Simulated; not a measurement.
Question: CdS (rock salt, Fm-3m) is relaxed with PBE in a plane-wave PAW code. What lattice parameters of the conventional cell result?

Answer: a = 5.495 Å.

Question: Is it a metal or does it have a gap at this level?

Answer: A gap of 0.26 eV, indirect.

This is a known high-pressure phase of the composition, computed here at zero pressure and temperature. The cell was relaxed with PBE under the symmetry of its start; whether a distortion lowers the energy is not shown. Scalar-relativistic: spin–orbit coupling is off unless named, which matters more the heavier the elements.

Potentials: the later of the program's two PAW sets.
